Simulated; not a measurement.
The cell below belongs to a search over invented structures; it isn't taken from experiment.

Input and command of a plane-wave DFT calculation:

```yaml
crystal:
  lattice:
    - [3.5548212291, 0.0, 0.0]
    - [-1.7774106145, 3.0785654903, 0.0]
    - [0.0, 0.0, 6.0285901368]
  atoms:
    - { symbol: Gd, position: [0.3333333333, 0.6666666667, 0.2240608285], spin: 7.69 }
    - { symbol: Gd, position: [0.6666666667, 0.3333333333, 0.7759391715], spin: 7.69 }
    - { symbol: "N", position: [0.0, 0.0, 0.0] }
basis:
  ecutwfc: 500
kpoints:
  mp_grid: { grid: [12, 12, 6] }
hamiltonian:
  xc: r2scan
scf:
  occupations: { method: gaussian, width: 0.1 }
output:
  forces: true
  stress: true
  eigenvalues: true
  populations: true
magnetization:
  spin_polarized: true
```

```bash
dft run input.yaml --threads 1 --pin off --max-ram 2560MiB --backend cpu --events-out ev --progress --plain --runs-dir out
```

Processor: Arm Neoverse V2, 1 thread, on a host shared with other jobs.

Q: Estimate time, memory and problem size.

A: About 110 s, peak memory 0.79 GiB. It solves 34 bands at 100 k points (after reduction by symmetry) with about 1677 plane waves, in 17 SCF iterations.
